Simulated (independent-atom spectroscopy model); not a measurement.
## X-ray reflectivity of PbS / CeO₂ / Nb / GaAs

Calculated: specular X-ray reflectivity by Parratt recursion with Névot-Croce roughness and Henke factors; no beam divergence or background; θ is the grazing angle of incidence, not 2θ. Photon energy 10000 eV; layers from the top.

| layer | density (g/cm³) | thickness (nm) | roughness of its top (nm) |
| --- | --- | --- | --- |
| PbS | 6.96 | 35.8 | 0.69 |
| CeO₂ | 6.83 | 14.8 | 0.9 |
| Nb | 7.59 | 17.9 | 0.23 |
| GaAs | 5.32 | substrate | 0.92 |

```tsv
θ (°)	log₁₀ R
0.06	-0.01
0.07	-0.02
0.08	-0.02
0.09	-0.02
0.1	-0.03
0.11	-0.03
0.12	-0.03
0.13	-0.03
0.14	-0.04
0.15	-0.04
0.16	-0.05
0.17	-0.05
0.18	-0.06
0.19	-0.06
0.2	-0.07
0.21	-0.08
0.22	-0.09
0.23	-0.10
0.24	-0.12
0.25	-0.14
0.26	-0.19
0.27	-0.29
0.28	-0.50
0.29	-0.61
0.3	-0.85
0.31	-0.86
0.32	-1.22
0.33	-1.13
0.34	-1.08
0.35	-1.36
0.36	-1.44
0.37	-1.51
0.38	-1.71
0.39	-1.58
0.4	-1.50
0.41	-1.73
0.42	-2.06
0.43	-1.86
0.44	-1.75
0.45	-1.96
0.46	-2.32
0.47	-2.15
0.48	-1.98
0.49	-2.07
0.5	-2.29
0.51	-2.33
0.52	-2.29
0.53	-2.43
0.54	-2.67
0.55	-2.52
0.56	-2.30
0.57	-2.31
0.58	-2.59
0.59	-2.99
0.6	-2.79
0.61	-2.56
0.62	-2.59
0.63	-2.85
0.64	-3.06
0.65	-2.89
```

The reflectivity stays below one half from 0.28° on. Away from its ends the grid shows 8 minima deeper than 0.02 in log₁₀ R, and log₁₀ R is -2.9 at 0.65°.
